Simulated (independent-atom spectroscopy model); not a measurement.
# YbPrS₃: photoelectron survey

Material: YbPrS₃, density 5.504 g/cm³ (from a DFT-relaxed cell). Peak areas are calculated for a homogeneous solid (computed cross sections, dipole angular factors, TPP-2M paths, tabulated binding energies of the elements, no chemical shifts). The TPP-2M gap parameter is set to 0, which shortens the paths if the solid is an insulator. At this photon energy non-dipole terms are ignored and TPP-2M is extrapolated. Listed are full shells bound by more than 14 eV, with kinetic energy above 150 eV and area above 1 % of the strongest (a doublet is listed only if both partners pass the cuts on binding and kinetic energy, and then whole if its stronger partner passes 1 %); Auger lines and the 2s levels of N, O and F are left out, and shallow levels are bands in real solids.

Conditions: photon energy 9251.7 eV, 60° between source and analyser.

```tsv
binding energy (eV)	assignment	relative intensity
22.3	Pr 5p	1.8
24.1	Yb 5p3/2	1.9
30.3	Yb 5p1/2	1.2
37.4	Pr 5s	1.0
52.0	Yb 5s	1.5
115.1	Pr 4d	4.1
182.4	Yb 4d5/2	7.0
191.2	Yb 4d3/2	5.4
217.6	Pr 4p3/2	7.7
230.9	S 2s	6.1
236.3	Pr 4p1/2	4.5
304.5	Pr 4s	5.8
339.7	Yb 4p3/2	15.1
388.7	Yb 4p1/2	9.0
480.5	Yb 4s	9.2
928.8	Pr 3d5/2	11.6
948.3	Pr 3d3/2	8.6
1242.0	Pr 3p3/2	33.3
1337.0	Pr 3p1/2	19.3
1511.0	Pr 3s	21.6
1528.0	Yb 3d5/2	32.2
1576.0	Yb 3d3/2	24.3
1950.0	Yb 3p3/2	59.1
2173.0	Yb 3p1/2	33.6
2398.0	Yb 3s	29.6
2472.0	S 1s	71.2
5964.0	Pr 2p3/2	100.0
6440.0	Pr 2p1/2	52.3
6835.0	Pr 2s	36.2
```

Problem. How do the shares of the listed intensity compare with the atomic fractions?

Solution. Pr: 50.1 % of the intensity, 20.0 % of the atoms; Yb: 37.3 % of the intensity, 20.0 % of the atoms; S: 12.6 % of the intensity, 60.0 % of the atoms. Subshell cross sections and mean free paths differ from peak to peak.
